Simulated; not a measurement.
An input and the part of its output that reports the observables at the nuclei.

The cell is a refined structure from the COD, relaxed with PBE at fixed cell and then changed (all 2 O of one site replaced by S, ions relaxed).

```yaml
crystal:
  lattice:
    - [5.2696, 0.0, 0.0]
    - [0.4810364458, 8.2599046694, 0.0]
    - [1.4998277262, 0.1742595979, 8.2519980238]
  atoms:
    - { symbol: K, position: [0.7200810836, 0.3225741306, 0.1179213242] }
    - { symbol: K, position: [0.2799189164, 0.6774258694, 0.8820786758] }
    - { symbol: Sc, position: [0.2784403305, 0.1965176361, 0.800939125] }
    - { symbol: Sc, position: [0.7215596695, 0.8034823639, 0.199060875] }
    - { symbol: B, position: [0.1059551787, 0.267895471, 0.4399935588] }
    - { symbol: B, position: [0.8940448213, 0.732104529, 0.5600064412] }
    - { symbol: H, position: [0.4055185287, 0.1194087211, 0.4767755746] }
    - { symbol: H, position: [0.5944814713, 0.8805912789, 0.5232244254] }
    - { symbol: P, position: [0.1947560584, 0.5732726168, 0.3003595959] }
    - { symbol: P, position: [0.8052439416, 0.4267273832, 0.6996404041] }
    - { symbol: P, position: [0.2131972115, 0.0590627197, 0.1917637111] }
    - { symbol: P, position: [0.7868027885, 0.9409372803, 0.8082362889] }
    - { symbol: O, position: [0.0338811931, 0.4103582836, 0.7906409319] }
    - { symbol: O, position: [0.9661188069, 0.5896417164, 0.2093590681] }
    - { symbol: O, position: [0.0250318545, 0.1526944238, 0.3311733011] }
    - { symbol: O, position: [0.9749681455, 0.8473055762, 0.6688266989] }
    - { symbol: O, position: [0.067615526, 0.9171005702, 0.1493163834] }
    - { symbol: O, position: [0.932384474, 0.0828994298, 0.8506836166] }
    - { symbol: O, position: [0.1324206555, 0.6638168367, 0.4650889976] }
    - { symbol: O, position: [0.8675793445, 0.3361831633, 0.5349110024] }
    - { symbol: O, position: [0.2764193732, 0.1788955983, 0.0469215984] }
    - { symbol: O, position: [0.7235806268, 0.8211044017, 0.9530784016] }
    - { symbol: S, position: [0.2618892336, 0.3914778031, 0.3395936592] }
    - { symbol: S, position: [0.7381107664, 0.6085221969, 0.6604063408] }
    - { symbol: O, position: [0.2741798321, 0.1877238367, 0.54442508] }
    - { symbol: O, position: [0.7258201679, 0.8122761633, 0.45557492] }
    - { symbol: O, position: [0.4421470545, 0.6342059561, 0.1991998905] }
    - { symbol: O, position: [0.5578529455, 0.3657940439, 0.8008001095] }
    - { symbol: O, position: [0.4650222495, 0.005527088, 0.2546205845] }
    - { symbol: O, position: [0.5349777505, 0.994472912, 0.7453794155] }
kpoints:
  mp_grid: { grid: [4, 3, 3] }
scf:
  occupations: { method: fermi_dirac, width: 0.02 }
hamiltonian:
  xc: pbe
  pseudopotentials: { kind: paw }
output:
  forces: true
  stress: true
  populations: true
  efg:
    quadrupole_moments_barn:
      K: 0.0603
      Sc: -0.22
      B: 0.04059
      H: 0.00285783
      O: -0.02558
      S: -0.0694
    contact_densities: true
  write_density: true
  write_potential: true
  elf: true
  volumetric_format: npy
relax:
  f_tol: 0.02
  max_steps: 60
```

```sh
dft run input.yaml --threads 1 --pin off --max-ram 3072MiB --backend cpu --events-out ev --progress --plain --runs-dir out
```

The run relaxes the ions first, and the block belongs to the relaxed positions.

Of the output, the block on the nuclei alone is shown; the set-up, the SCF iterations, energies, forces and stress are cut. One atom of each set with nearly equal values is shown.

```
--- PAW observables at the nuclei: V_zz in 10²¹ V/m², potentials from the cell's mean, atoms counted from 1 ---
  atom   1  K  V_zz =    -1.327007   η = 0.7277   by run symmetry: allowed   C_q = -1.9348 MHz
            electrostatic potential = -2066.478440 V   contact ρ = 34766.686649 e/Å³
  atom   3  Sc V_zz =    -2.682647   η = 0.5831   by run symmetry: allowed   C_q = +14.2705 MHz
            electrostatic potential = -2365.865445 V   contact ρ = 48558.726583 e/Å³
  atom   5  B  V_zz =    +0.283740   η = 0.3453   by run symmetry: allowed   C_q = +0.2785 MHz
            electrostatic potential = -321.022890 V   contact ρ = 485.658598 e/Å³
  atom   7  H  V_zz =    +3.667708   η = 0.1227   by run symmetry: allowed   C_q = +0.2534 MHz
            electrostatic potential = -38.126136 V   contact ρ = 2.917518 e/Å³
  atom   9  P  V_zz =    +2.830485   η = 0.2544   by run symmetry: allowed
            electrostatic potential = -1489.451919 V   contact ρ = 16010.127791 e/Å³
  atom  11  P  V_zz =    +2.845541   η = 0.2338   by run symmetry: allowed
            electrostatic potential = -1489.352089 V   contact ρ = 16007.608553 e/Å³
  atom  13  O  V_zz =    +8.474801   η = 0.2862   by run symmetry: allowed   C_q = -5.2418 MHz
            electrostatic potential = -620.917568 V   contact ρ = 2157.016640 e/Å³
  atom  15  O  V_zz =   +11.563368   η = 0.6344   by run symmetry: allowed   C_q = -7.1522 MHz
            electrostatic potential = -620.421011 V   contact ρ = 2154.929055 e/Å³
  atom  17  O  V_zz =    +9.045546   η = 0.2481   by run symmetry: allowed   C_q = -5.5949 MHz
            electrostatic potential = -621.213663 V   contact ρ = 2156.166087 e/Å³
  atom  19  O  V_zz =   +11.212584   η = 0.6007   by run symmetry: allowed   C_q = -6.9352 MHz
            electrostatic potential = -620.374279 V   contact ρ = 2155.343182 e/Å³
  atom  21  O  V_zz =    +8.353575   η = 0.1625   by run symmetry: allowed   C_q = -5.1669 MHz
            electrostatic potential = -621.111007 V   contact ρ = 2156.363617 e/Å³
  atom  23  S  V_zz =   +17.546387   η = 0.7128   by run symmetry: allowed   C_q = -29.4443 MHz
            electrostatic potential = -1632.924335 V   contact ρ = 19767.626678 e/Å³
  atom  25  O  V_zz =   -12.029267   η = 0.8699   by run symmetry: allowed   C_q = +7.4404 MHz
            electrostatic potential = -620.271513 V   contact ρ = 2154.575123 e/Å³
  atom  27  O  V_zz =    +8.311343   η = 0.3217   by run symmetry: allowed   C_q = -5.1407 MHz
            electrostatic potential = -621.093520 V   contact ρ = 2156.626950 e/Å³
  atom  29  O  V_zz =    +8.557134   η = 0.2012   by run symmetry: allowed   C_q = -5.2928 MHz
            electrostatic potential = -620.893883 V   contact ρ = 2156.346558 e/Å³
```

The relaxation (13 steps) took 7.2 min of wall time (7.2 min of CPU time) and 1.1 GiB at its peak, on 1 thread of Intel Xeon Platinum 8559C (Emerald Rapids) (x86_64; 48 cores open to the job, memory cap 3.0 GiB, no GPU), a shared host with a load of 0.4 a core.

The substituted crystal keeps its parent's cell, where the PBE pressure is 6 GPa (principal stresses up to 10 GPa in size), so with PBE the cell would grow if it were relaxed.
